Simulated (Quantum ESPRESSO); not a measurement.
```xyz
5
Lattice="3.1508 1.8191 2.6554 -3.1508 1.8191 2.6554 0.0000 -3.6382 2.6554" Properties=species:S:1:pos:R:3 pbc="T T T"
Tl     0.0000     0.0000     0.0697
I      0.0000     0.0000     3.9980
O      1.3907     0.8029     4.8516
O     -1.3907     0.8029     4.8516
O      0.0000    -1.6059     4.8516
```
The geometry is a computed Materials Project entry, not a measured one. It is TlIO3 in R3m; whether this form has been observed was not checked. Stability against distortions was not tested. Forces on the atoms reach 3.19 eV/Å at this level.

A lattice sum over point charges, one formal value an element (Tl +1, I +5, O -2), with no Sternheimer factor, costs far less than a self-consistent run. Taken along the main axis of each site's self-consistent tensor, it gives:

| site | V along that axis, point charges (a.u.) |
|---|---|
| Tl (atom 1) | 0.000 |
| I (atom 2) | 0.037 |
| O (atoms 3, 4, 5) | 0.257 |

**Question.** How do the values of a PBE PAW density (pw.x of a modified build of Quantum ESPRESSO, JTH datasets) with the all-electron reconstruction of Petrilli and co-workers compare?

**Answer.** 
| site | Vzz, PAW (a.u.) | PAW over point charges |
|---|---|---|
| Tl | -0.046 | – |
| I | -5.714 | -160 |
| O | 1.506 | 5.9 |
Along that axis the sign differs on I.  Cores are frozen. Against all-electron runs on small test molecules, this scheme's |Vzz| missed by −2 to +6 % on O. Tl, I had no test against all-electron runs. Spin–orbit coupling is left out, a limit on Tl, I.
